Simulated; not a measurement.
How far is this MgI from the hull?

These are results of an electronic-structure code, DFT PBE, scalar-relativistic, plane waves, PAW, not measurements. All cells share a 420 eV cutoff and Γ-centred k meshes spaced at most about 0.3 Å⁻¹ (about 0.25 or finer for metals, 2π included). No spin polarisation.

The zero of energy is the elements' standard structures at the same level; no fitted shifts are applied.

Temperature and zero-point effects are left out. No dispersion correction is applied, so the spacing and binding between layers, chains or molecules are poorly described (MgI2 P-3m1). These runs have no spin–orbit coupling, which can matter for I. In MgI F-43m an odd number of electrons in the primitive cell allows no gap without spin; a larger cell or a magnetic state could open one. The reference form of I is held partly by dispersion forces, which this level lacks.

The competitors are the elements and 1 reference phase of this chemical system (from databases or known types: MgI2), relaxed at the same level; other known phases may be missing.

The candidate was reached from: GaSb type (F-43m).

```
Mg I
1.0
     0.00000    3.63273    3.63273
     3.63273    0.00000    3.63273
     3.63273    3.63273    0.00000
Mg I
1 1
Direct
  0.00000 0.00000 0.00000
  0.25000 0.25000 0.25000
```

Problem. Where does it stand against these competitors?

Solution. Not stable. Its formation energy is -0.169 eV/atom. The lowest competing mixture at this composition is this:

```json
{"phase": "Mg", "space group": "-", "source": "element", "share of atoms": "0.2500", "ΔE_f (eV/atom)": "-0.0019"}
{"phase": "MgI2", "space group": "P-3m1 (No. 164)", "source": "Materials Project", "share of atoms": "0.7500", "ΔE_f (eV/atom)": "-1.068"}
```

The lowest database cell of Mg (-0.0019) lies slightly below the reference, hence the non-zero entry.

The mixture lies at -0.801 eV/atom, and the candidate lies 0.63 eV/atom above it. The candidate matches no cell in the subsets of the Crystallography Open Database and the Materials Project at hand. A phase this far over the hull is unlikely to be made. It has the zinc blende type.
